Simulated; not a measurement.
An input:

Input:
```yaml
crystal:
  lattice:
    - [0.0, 2.0056430036, 2.0056430036]
    - [2.0056430036, 0.0, 2.0056430036]
    - [2.0056430036, 2.0056430036, 0.0]
  atoms:
    - { symbol: Al, position: [0.0, 0.0, 0.0] }
kpoints:
  mp_grid: { grid: [17, 17, 17] }
basis: { xc_grid: 2 }
hamiltonian:
  xc: pbesol
  pseudopotentials: { paw: { folder: ./paw }, kind: paw }
scf:
  occupations: { method: gaussian, width: 0.1 }
relax:
  f_tol: 0.002
  max_steps: 60
  cell: { stress_tol: 0.015 }
output: { eigenvalues: true }
```

Problem. How many symmetry operations and irreducible k-points will the run report?

Solution. 48 operations, 165 of 4913 k-points.

Problem. With a cutoff of 420 eV, how many plane waves at Γ?

Solution. 331.

It took very roughly 11 core-seconds on shared server cores.

Space group Fm-3m (fcc (Cu type)). The PBEsol relaxation kept the symmetry of its start.

Potentials: the earlier of the program's two PAW sets. The files were generated under PBE; for other functionals the program regenerates the frozen cores, and for LDA and PBEsol the local potential too.

The program is a plane-wave DFT code.
